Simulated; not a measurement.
### Question
NaMgF3 (cubic perovskite, Pm-3m) is relaxed with HSE06 (plane waves, PAW). What lattice parameters of the conventional cell result?

### Answer
a = 3.907 Å.

### Question
Is it a metal or does it have a gap at this level?

### Answer
A gap of 8.27 eV, indirect.

The workflow started from a Materials Project entry (that database holds measured and hypothetical structures alike); the Crystallography Open Database copy checked does not list it. COD files the formula under space group No. 62, so this cell is another polymorph or a model. Its standing as an ambient phase is unchecked. The HSE06 relaxation kept the symmetry of its start; whether a distortion lowers the energy is not shown. The hybrid was solved on a coarse mesh, the path and, where they were found, the r²SCAN edge points; its band edges are the extreme levels among these.

Potentials: the later of the program's two PAW sets.
